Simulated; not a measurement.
CmCu2 (AlB2-type structure)

Computed with an electronic-structure code (plane waves, PAW, 420 eV cutoff): PBEsol, scalar-relativistic, collinear spin, Γ-centred 8×8×10 mesh, 0.05 eV Gaussian smearing. The datasets are the program's generated set soft_2.

```xyz
3
Lattice="4.2013 0.0000 0.0000 -2.1007 3.6384 0.0000 0.0000 0.0000 3.4989" Properties=species:S:1:pos:R:3 pbc="T T T"
Cm    0.0000    0.0000    0.0000
Cu    0.0000    2.4256    1.7495
Cu    2.1007    1.2128    1.7495
```

The start was a prototype's sites filled with these elements, not a measured cell.

Magnetic state: ferromagnetic, site spin moments Cm 6.63 μB.

The cell is relaxed to zero pressure at this level.

Path: Γ–M–K–Γ–A–L–H–A | L–M | H–K, with Γ = (0.000, 0.000, 0.000), M = (0.500, 0.000, 0.000), K = (0.333, 0.333, 0.000), A = (0.000, 0.000, 0.500), L = (0.500, 0.000, 0.500), H = (0.333, 0.333, 0.500) in reciprocal vectors of the calculation's cell.

Q: Is it a metal or an insulator, and if it has a gap, where are the band edges on this path?

A: A metal: bands cross the Fermi level.

Levels between -4 and 4 eV from the Fermi level at the path's named points:
| point | spin | below E_F (eV) | above E_F (eV) |
| --- | --- | --- | --- |
| Γ | up | -3.70 -3.70 -3.59 -3.59 -3.45 -3.45 -3.43 -2.76 -2.76 -2.62 -2.54 -2.35 -2.35 -2.28 -2.22 -2.22 -0.02 -0.02 | 0.44 |
| Γ | down | -3.43 -3.43 -3.43 -3.43 -3.24 -3.24 -2.99 -2.72 -2.72 | 0.55 0.55 0.76 0.97 0.99 0.99 1.25 1.27 1.27 1.28 |
| M | up | -3.92 -3.67 -3.67 -3.41 -3.32 -2.93 -2.92 -2.83 -2.65 -2.60 -2.56 -2.55 -2.49 -2.29 -2.14 -1.64 | 0.49 2.22 2.34 3.83 |
| M | down | -3.79 -3.62 -3.41 -3.25 -3.22 -2.89 -2.54 -2.45 -1.70 | 0.36 0.94 0.97 1.01 1.15 1.16 1.25 1.37 3.06 3.11 |
| K | up | -3.60 -3.58 -3.58 -3.26 -3.26 -3.22 -2.88 -2.88 -2.68 -2.61 -2.61 -2.45 -2.31 -2.14 -1.97 -1.65 -1.65 | 2.18 3.37 3.37 |
| K | down | -3.46 -3.40 -3.40 -3.20 -3.20 -2.46 -2.44 -2.04 -1.88 -1.88 | 0.94 0.94 1.02 1.07 1.07 1.17 1.38 3.34 |
| A | up | -3.97 -3.97 -3.92 -3.85 -3.85 -3.38 -3.38 -3.15 -2.81 -2.77 -2.77 -2.67 -2.67 -2.53 -2.45 -2.44 -2.44 -1.95 | 2.18 2.18 2.94 2.94 |
| A | down | -3.88 -3.88 -3.74 -3.74 -3.48 -3.32 -3.32 -2.59 -2.59 -2.43 -2.36 | 0.56 0.56 0.68 0.99 1.26 1.32 1.32 2.89 2.89 3.83 3.83 |
| L | up | -3.82 -3.70 -3.15 -3.00 -2.90 -2.70 -2.66 -2.64 -2.63 -2.61 -2.58 -2.46 -2.43 -2.05 -2.03 -0.93 -0.67 -0.26 | 1.12 |
| L | down | -3.95 -3.79 -3.56 -2.96 -2.64 -2.63 -2.57 -2.44 -1.98 -0.86 -0.46 -0.19 | 0.57 0.90 1.04 1.12 1.23 1.32 1.65 2.10 |
| H | up | -3.99 -3.20 -3.20 -2.98 -2.98 -2.94 -2.81 -2.66 -2.66 -2.57 -2.57 -2.55 -2.17 -2.17 -2.15 -2.04 | 0.08 0.08 1.40 |
| H | down | -3.96 -3.13 -3.13 -2.73 -2.73 -2.54 -2.42 -2.42 -2.02 | 0.36 0.36 0.85 1.04 1.13 1.13 1.25 1.49 1.49 1.82 |

Without a U the 5f levels of Cm lie too near the Fermi level, so their share of the states there, and what hangs on it, is overstated. These numbers lack spin–orbit coupling. The run wasn't fully tested for a lower electronic state. Site moments are of spin, integrated over atomic spheres. Only parallel moments were tried, so the real magnetic order may be another.

Cost: the run behind this (3 atoms in its input, 2 SCF iterations) took 11 s on 4 threads (processor not recorded). The program was a development build.
